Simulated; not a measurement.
From formation energies to a reaction energy: Al3Cu2

The calculation used an electronic-structure code, DFT PBE, scalar-relativistic, plane waves, PAW. Settings: cutoff 420 eV, Γ-centred meshes spaced at most about 0.3 Å⁻¹, and about 0.25 Å⁻¹ or finer for metals (2π included), Gaussian smearing. No spin polarisation.

Energies over the elements count from the elements' standard structures at the same level, with no fitted energy shifts.

All energies are static (0 K, no zero-point motion).

A trial structure of Al3Cu2 (reached from: random cell; relaxed: space group P4/mmm (No. 123), a = 3.317 Å, c = 8.961 Å) has a formation energy of 0.340 eV/atom. At its composition the lowest mixture among the elements and 6 reference phases computed alike (others may be missing) consists of these:

| phase | source | ΔE_f (eV/atom) |
| --- | --- | --- |
| AlCu (P-1) | Materials Project | -0.220 |
| Al2Cu (Fm-3m) | Materials Project | -0.185 |

Task: Write the balanced decomposition and find its energy per atom, per formula unit and per mole of formula units.

Result: Balancing Al and Cu gives Al3Cu2 → AlCu + Al2Cu. The left side holds 5 atoms, and the products take 2/5 (AlCu) and 3/5 (Al2Cu) of them. The mixture therefore lies at 2/5 × (-0.220) + 3/5 × (-0.185) = -0.199 eV/atom. The reaction energy is -0.199 − (0.340) = -0.539 eV/atom. Times 5 atoms that is -2.695 eV per Al3Cu2, and times 96.485 it is -260 kJ per mole of Al3Cu2. Decomposition is downhill, so the trial structure is unstable against this mixture.
